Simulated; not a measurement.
## AcCu2 (AlB2-type structure)

Method: PBEsol, scalar-relativistic; no spin polarisation; PAW, 600 eV, 8×8×8 k-mesh, Gaussian smearing of 0.05 eV; PAW files: the program's generated set soft_2.

```cif
data_structure
_symmetry_space_group_name_H-M 'P 1'
_symmetry_Int_Tables_number 1
_cell_length_a 4.3134
_cell_length_b 4.3134
_cell_length_c 4.0072
_cell_angle_alpha 90.000
_cell_angle_beta 90.000
_cell_angle_gamma 120.000
_cell_volume 64.57
loop_
_atom_site_label
_atom_site_type_symbol
_atom_site_fract_x
_atom_site_fract_y
_atom_site_fract_z
_atom_site_occupancy
Ac1 Ac 0.00000 0.00000 0.00000 1
Cu1 Cu 0.33333 0.66667 0.50000 1
Cu2 Cu 0.66667 0.33333 0.50000 1
```

The start was a prototype's sites filled with these elements, not a measured cell.

The cell above was scaled in volume, and shape and atoms were relaxed at each volume within its symmetry. Energies are counted from the cell above.

The cell is relaxed to zero pressure at this level.

| V (Å³/atom) | ΔE (meV/atom) | P (GPa) |
| --- | --- | --- |
| 20.66 | 7.8 | 3.1 |
| 21.09 | ? | ? |
| 21.52 | 0.0 | 0.0 |
| 21.95 | 1.9 | -1.4 |
| 22.38 | 7.1 | -2.5 |

Task: Fill in the withheld row.

Result: ΔE (meV/atom): 1.8, P (GPa): 1.5.

Task: What do the points give for the equilibrium volume, the bulk modulus and its pressure derivative (third-order Birch–Murnaghan)?

Result: V0 = 21.51 Å³/atom, B0 = 70 GPa, B0′ = 4.8.

B0·V0 = 69.5 GPa × 21.51 Å³ = 9.33 eV/atom sets the scale: near the minimum ΔE ≈ ½ B0 V0 x², with x = V/V0 − 1, and a pressure of 0.7 GPa squeezes the volume by about 1 %. At the ends of the curve: x = −3.9 % predicts 7.3 meV/atom and the run gives 7.8; x = +4.1 % predicts 7.7 meV/atom and the run gives 7.1. The lopsidedness is anharmonic: atoms resist being pushed together more than being pulled apart.

For elements this heavy, spin–orbit coupling would shift levels and gaps; it isn't included here. The run is a metal.

Wall time of the runs with 3 atoms in the input, where recorded: PBEsol fixed-volume relaxation (4 runs), 21 to 32 s each; PBEsol single point, 30 s. They ran on 4 threads (processor not recorded). The times give a sense of scale, and aren't a controlled comparison. The program was a development build.
